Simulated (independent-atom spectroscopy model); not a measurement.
Simulated ion backscattering from a thin film (Rutherford cross sections with L'Ecuyer screening, mean atomic weights, no energy loss or resonances); ideal resolution, and atoms about as light as the ion give no peak. Conditions: 3 MeV ⁷Li ions, scattering angle 170°.

Task: Which composition gives this spectrum?

```
energy (keV)  relative intensity
        1241                 8.0
        2595               100.0
```

In this model the signal per atom, relative to the largest, is 0.0399 for the peak at 1241, 1.00 for the peak at 2595.

A. Ir₂S₃
B. Ir₂S
C. IrS₂
D. Ir₃S₈

Result: C. Assignments: 1241 S, 2595 Ir. Intensity over signal per atom gives S 8.0/0.0399 ≈ 200, Ir 100.0/1.00 ≈ 100, in the ratio 2 : 1.
